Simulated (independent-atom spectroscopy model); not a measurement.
# Photoelectron survey of CaTlI₃

Material: CaTlI₃, density 5.129 g/cm³ (from a DFT-relaxed cell). Simulated without chemical shifts from Dirac-Slater cross sections, dipole angular factors and TPP-2M paths; analyser transmission is flat. The TPP-2M gap parameter is set to 0, which shortens the paths if the solid is an insulator. At this photon energy non-dipole terms are ignored and TPP-2M is extrapolated. Listed are full shells bound by more than 14 eV, with kinetic energy above 150 eV and area above 1 % of the strongest (a doublet is listed only if both partners pass the cuts on binding and kinetic energy, and then whole if its stronger partner passes 1 %); Auger lines and the 2s levels of N, O and F are left out, and shallow levels are bands in real solids.

Conditions: photon energy 9251.7 eV, 45° between source and analyser.

| binding energy (eV) | assignment | relative intensity |
| --- | --- | --- |
| 48.9 | I 4d5/2 | 1.3 |
| 50.6 | I 4d3/2 | 0.97 |
| 73.5 | Tl 5p3/2 | 1.8 |
| 94.6 | Tl 5p1/2 | 1.1 |
| 123.0 | I 4p | 8.6 |
| 136.0 | Tl 5s | 1.1 |
| 186.0 | I 4s | 4.2 |
| 385.0 | Tl 4d5/2 | 7.2 |
| 405.7 | Tl 4d3/2 | 5.4 |
| 438.4 | Ca 2s | 1.7 |
| 609.5 | Tl 4p3/2 | 9.6 |
| 619.3 | I 3d5/2 | 7.7 |
| 630.8 | I 3d3/2 | 5.6 |
| 720.5 | Tl 4p1/2 | 5.7 |
| 846.2 | Tl 4s | 4.6 |
| 875.0 | I 3p3/2 | 26.0 |
| 931.0 | I 3p1/2 | 15.2 |
| 1072.0 | I 3s | 17.6 |
| 2389.0 | Tl 3d5/2 | 28.2 |
| 2485.0 | Tl 3d3/2 | 21.0 |
| 2957.0 | Tl 3p3/2 | 31.4 |
| 3416.0 | Tl 3p1/2 | 17.1 |
| 3704.0 | Tl 3s | 11.6 |
| 4038.5 | Ca 1s | 15.2 |
| 4557.0 | I 2p3/2 | 100.0 |
| 4852.0 | I 2p1/2 | 56.5 |
| 5188.0 | I 2s | 46.9 |

Task: How do the shares of the listed intensity compare with the atomic fractions?

Result: I: 64.1 % of the intensity, 60.0 % of the atoms; Tl: 32.2 % of the intensity, 20.0 % of the atoms; Ca: 3.7 % of the intensity, 20.0 % of the atoms. Subshell cross sections and mean free paths differ from peak to peak.
